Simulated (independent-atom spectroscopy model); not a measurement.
## Data sheet for Cs₃Bi₂ from an independent-atom model

Density 5.328 g/cm³ (from a cell in the Crystallography Open Database); formula mass 817 g/mol; mass fractions Cs 48.8 %, Bi 51.2 %.

**X-ray fluorescence.** Calculated with the Sherman equation for a thick sample under monochromatic light: primary fluorescence only, ideal detector. Only a fixed set of main lines is modelled (Kα, Kβ; from Sc Lℓ, Lη, Lα, Lβ1-4,6,15, Lγ1-3; from Gd Mα and Mβ, which are rough), and Siegbahn partners within 80 eV are merged at their weighted mean. Lines under 1 keV or 0.3 % are left out.

Conditions: 40 keV photons, incidence 45°, take-off 45° from the surface.

| energy (keV) | assignment | relative intensity | depth (μm) |
| --- | --- | --- | --- |
| 4.285 | Cs Lα1,2 | 0.56 | 1.8 |
| 4.620 | Cs Lβ1 | 0.35 | 2.1 |
| 10.731 | Bi Lα2 | 0.55 | 8.8 |
| 10.839 | Bi Lα1 | 5.0 | 9.0 |
| 12.691 | Bi Lβ4 | 0.67 | 13 |
| 12.976 | Bi Lβ2,15 | 1.6 | 13 |
| 13.024 | Bi Lβ1 | 4.7 | 13 |
| 13.211 | Bi Lβ3 | 0.78 | 14 |
| 15.248 | Bi Lγ1 | 0.92 | 13 |
| 30.625 | Cs Kα2 | 53.3 | 34 |
| 30.973 | Cs Kα1 | 100.0 | 35 |
| 34.964 | Cs Kβ1,3 | 33.8 | 40 |
| 35.819 | Cs Kβ2 | 7.3 | 41 |

The depth is the 1/e sampling depth of each line in this geometry.

**Photoelectron survey.** Simulated without chemical shifts from Dirac-Slater cross sections, dipole angular factors and TPP-2M paths; analyser transmission is flat. The TPP-2M gap parameter is set to 0, which shortens the paths if the solid is an insulator. Listed are full shells bound by more than 14 eV, with kinetic energy above 150 eV and area above 1 % of the strongest (a doublet is listed only if both partners pass the cuts on binding and kinetic energy, and then whole if its stronger partner passes 1 %); Auger lines and the 2s levels of N, O and F are left out, and shallow levels are bands in real solids.

Conditions: photon energy 1253.6 eV, 54.7° between source and analyser.

| binding energy (eV) | assignment | relative intensity |
| --- | --- | --- |
| 22.7 | Cs 5s | 1.3 |
| 23.8 | Bi 5d5/2 | 8.0 |
| 26.9 | Bi 5d3/2 | 5.5 |
| 77.5 | Cs 4d5/2 | 23.2 |
| 79.8 | Cs 4d3/2 | 16.0 |
| 92.6 | Bi 5p3/2 | 6.0 |
| 119.0 | Bi 5p1/2 | 2.2 |
| 157.0 | Bi 4f7/2 | 70.1 |
| 159.3 | Bi 5s | 2.3 |
| 161.3 | Cs 4p3/2 | 16.1 |
| 162.3 | Bi 4f5/2 | 54.6 |
| 172.4 | Cs 4p1/2 | 7.7 |
| 232.3 | Cs 4s | 6.4 |
| 440.1 | Bi 4d5/2 | 43.5 |
| 464.0 | Bi 4d3/2 | 28.3 |
| 678.8 | Bi 4p3/2 | 15.9 |
| 726.6 | Cs 3d5/2 | 100.0 |
| 740.5 | Cs 3d3/2 | 67.4 |
| 805.2 | Bi 4p1/2 | 3.8 |
| 939.0 | Bi 4s | 3.1 |
| 1003.0 | Cs 3p3/2 | 24.5 |
| 1071.0 | Cs 3p1/2 | 9.0 |

**X-ray optical constants.** Calculated from Henke scattering factors for independent atoms, n = 1 − δ + iβ; rough below about 100 eV and near edges. The attenuation length counts photoabsorption alone, and no critical angle is given where β exceeds 0.3 δ.

```tsv
hν (eV)	δ	β	attenuation length (μm)	critical angle (°)
63.3	1.296e-02	3.653e-02	0.0427	–
103	1.953e-02	4.074e-02	0.0235	–
183.3	9.635e-03	1.218e-03	0.442	7.95
225	5.182e-03	1.229e-03	0.357	5.83
277	3.101e-03	1.504e-03	0.237	–
524.9	1.186e-03	8.533e-04	0.220	–
6930.3	1.792e-05	3.090e-06	4.61	0.343
8110	1.325e-05	1.762e-06	6.90	0.295
9251.7	1.020e-05	1.095e-06	9.74	0.259
17479.3	2.858e-06	2.452e-07	23.0	0.137
```

The total electron density is 1.30 per Å³.
